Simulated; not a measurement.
ZrO:
```
ZrO
1.0
    5.24836     0.00000     0.00000
   -2.62418     4.54521     0.00000
    0.00000     0.00000     3.16591
Zr O
3 3
Direct
  0.00000   0.00000   0.00000
  0.33333   0.66667   0.50000
  0.66667   0.33333   0.50000
  0.40670   0.00000   0.00000
  0.59330   0.59330   0.00000
  0.00000   0.40670   0.00000
```

Relaxed with PBEsol in a plane-wave PAW code. Indices refer to the conventional cell of P-62m, a = b = 5.248 Å, c = 3.166 Å, α = β = 90.00°, γ = 120.00°.

Simulate the powder diffraction pattern (neutron, λ = 1.5401 Å; lines above 1 %) up to 2θ = 90°.

Simulated powder pattern, neutron, λ = 1.5401 Å (kinematic, ideal powder, no thermal factors, coherent scattering alone; the 30 strongest lines at most, above 1 %, up to 2θ = 90°):

```tsv
2θ (°)	d (Å)	I/Imax (%)	hkl
19.51	4.545	6.9	(1 0 -1 0)
28.15	3.166	8.0	(0001)
34.13	2.624	53	(1 1 -2 0)
34.49	2.598	34	(1 0 -1 1)
39.61	2.273	13	(2 0 -2 0)
44.81	2.020	68	(1 1 -2 1)
49.30	1.846	100	(2 0 -2 1)
53.26	1.718	9.2	(2 1 -3 0)
58.22	1.583	32	(0002)
61.10	1.515	51	(3 0 -3 0)
61.33	1.510	53	(2 1 -3 1)
62.01	1.495	1.7	(1 0 -1 2)
69.24	1.355	33	(1 1 -2 2)
71.87	1.312	24	(2 2 -4 0)
72.72	1.299	9.8	(2 0 -2 2)
75.30	1.261	20	(3 1 -4 0)
78.88	1.212	7.4	(2 2 -4 1)
82.22	1.171	34	(3 1 -4 1)
82.83	1.164	10	(2 1 -3 2)
89.42	1.095	64	(3 0 -3 2)
```

The start of the workflow was typed in or built on a structure type; neither database checked (COD, Materials Project) lists it. COD files the formula under space group No. 225. Whether it is the stable phase at ambient conditions was not checked. Symmetry was held in the PBEsol relaxation; whether a distortion lowers the energy is not shown. No spin polarisation was allowed.

Potentials: the earlier of the program's two PAW sets. The files were generated under PBE; for other functionals the program regenerates the frozen cores, and for LDA and PBEsol the local potential too.
